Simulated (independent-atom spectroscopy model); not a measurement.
Simulated ion backscattering from a thin film (Rutherford cross sections with L'Ecuyer screening, mean atomic weights, no energy loss or resonances); ideal resolution, and atoms about as light as the ion give no peak. Conditions: 2.3 MeV ⁴He ions, scattering angle 170°.

Task: Which composition gives this spectrum?

| energy (keV) | relative intensity |
| --- | --- |
| 1756 | 25.2 |
| 1831 | 100.0 |
| 2079 | 94.6 |

In this model the signal per atom, relative to the largest, is 0.178 for the peak at 1756, 0.235 for the peak at 1831, 1.00 for the peak at 2079.

A. GdGa₂Co
B. Gd₄Ga₁₆Co₃
C. Gd₂Ga₉Co₃
D. Gd₂Ga₈Co

Result: C. Assignments: 1756 Co, 1831 Ga, 2079 Gd. Intensity over signal per atom gives Co 25.2/0.178 ≈ 140, Ga 100.0/0.235 ≈ 430, Gd 94.6/1.00 ≈ 95, in the ratio 3 : 9 : 2.
